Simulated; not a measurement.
# Energy ranking of ZnSnN structures

Method: DFT PBE, scalar-relativistic, plane waves, PAW. All cells share a 420 eV cutoff and Γ-centred k meshes spaced at most about 0.3 Å⁻¹ (about 0.25 or finer for metals, 2π included). No spin polarisation.

Formation energies are uncorrected and refer to the elements' standard structures at the same level (N₂ as a molecule). The references include grey tin.

These are static total energies at zero pressure. The comparison covers the computed candidates alone. In P2, P4/mmm at 15.6 Å³/atom, P-6m2 at 16.6 Å³/atom, P4/mmm at 18.3 Å³/atom, P4/mmm at 17.5 Å³/atom and others an odd number of electrons in the primitive cell allows no gap without spin; a larger cell or a magnetic state could open one.

Invented guesses were relaxed alike, and ends that match in structure were merged. ΔE counts from the first row. Coordination counts N atoms around Sn and Zn (those within 1.25 times the shortest such distance or 1.15 times the sum of covalent radii; a plus sign parts nearer from farther groups; the shortest distance is added where it is long for a bond). The ends were matched against large subsets of the Crystallography Open Database and the Materials Project, so a missing match doesn't prove that a structure is unreported.

```
#                                        reached from          type and space group  atoms  Å³/atom                      coordination  ΔE (meV/atom)  gap on mesh (eV)  in databases
1  a relaxed cell, shaken at random and relaxed again                    P2 (No. 3)      3     16.8                        Zn 2, Sn 2              0              0.00      no match
2                                         random cell              P4/mmm (No. 123)      3     15.6             Zn 4, Sn 2 from 2.6 Å            178              0.00      no match
3                                 SmCuSi type (P-6m2)               P-6m2 (No. 187)      3     16.6             Zn 3, Sn 6 from 3.2 Å            212              0.00      no match
4                                 MgNiH type (P4/mmm)              P4/mmm (No. 123)      3     18.3             Zn 2, Sn 4 from 2.7 Å            231              0.00      no match
5                                CaMnSn type (P4/nmm)  matlockite, P4/nmm (No. 129)      6     16.4           Zn 4, Sn 4+1 from 3.1 Å            342              0.00      no match
6                                 LuCoC type (P4/mmm)              P4/mmm (No. 123)      3     17.5             Zn 4, Sn 8 from 3.7 Å            481              0.00      no match
7                                         random cell              P4/mmm (No. 123)      3     20.4             Zn 2, Sn 8 from 3.4 Å            676              0.00      no match
8                              NdCuSi type (P6_3/mmc)            P6_3/mmc (No. 194)      6     17.0  Zn 6 from 3.0 Å, Sn 6 from 3.0 Å           1249              0.00      no match
9                                 TmNiAs type (P-6m2)               P-6m2 (No. 187)      3     17.5  Zn 6 from 3.0 Å, Sn 6 from 3.0 Å           1295              0.00      no match
```

The lowest: Space group P2 (No. 3), monoclinic, a = 3.351 Å, b = 4.563 Å, c = 3.383 Å, β = 102.9°. Zn is surrounded by 2 N at 1.99 Å; Sn has 2 N at 2.21 Å; around N lie 2 Zn at 1.99 Å and 2 Sn at 2.21 Å. Its energy over the elements is +0.25 eV/atom. It can't be a ground state, since the elements alone are lower. An observed structure of this formula, if there is one, may be missing.

```
Zn Sn N
1.0
     3.35072    0.00000    0.00000
     0.00000    4.56267    0.00000
    -0.75446    0.00000    3.29729
Zn Sn N
1 1 1
Direct
  0.00000 0.59146 0.00000
  0.50000 0.04712 0.50000
  0.00000 0.36142 0.50000
```

The second: Space group P4/mmm (No. 123), tetragonal, a = 3.016 Å, c = 5.140 Å. Zn has 4 N at 2.13 Å, 4 Zn at 3.02 Å and 8 Sn at 3.34 Å; Sn has 2 N at 2.57 Å, 4 Sn at 3.02 Å and 8 Zn at 3.34 Å; N has 4 Zn at 2.13 Å and 2 Sn at 2.57 Å. Counting N atoms around Sn and Zn, the first has Zn 2, Sn 2 and the second has Zn 4, Sn 2 from 2.6 Å. Shaken at random and relaxed again, row 4 falls into row 1, 231 meV/atom lower, so it is a saddle point or a shallow minimum. Cells without such a test can be saddle points.

```cif
data_structure
_symmetry_space_group_name_H-M 'P4/mmm'
_symmetry_Int_Tables_number 123
_cell_length_a 3.0161
_cell_length_b 3.0161
_cell_length_c 5.1395
_cell_angle_alpha 90.000
_cell_angle_beta 90.000
_cell_angle_gamma 90.000
_cell_volume 46.75
loop_
_atom_site_label
_atom_site_type_symbol
_atom_site_symmetry_multiplicity
_atom_site_Wyckoff_symbol
_atom_site_fract_x
_atom_site_fract_y
_atom_site_fract_z
_atom_site_occupancy
Zn1 Zn 1 c 0.50000 0.50000 0.00000 1
Sn1 Sn 1 b 0.00000 0.00000 0.50000 1
N1 N 1 a 0.00000 0.00000 0.00000 1
```

Some types were kept out of the candidates beforehand, so the set may lack a known form.
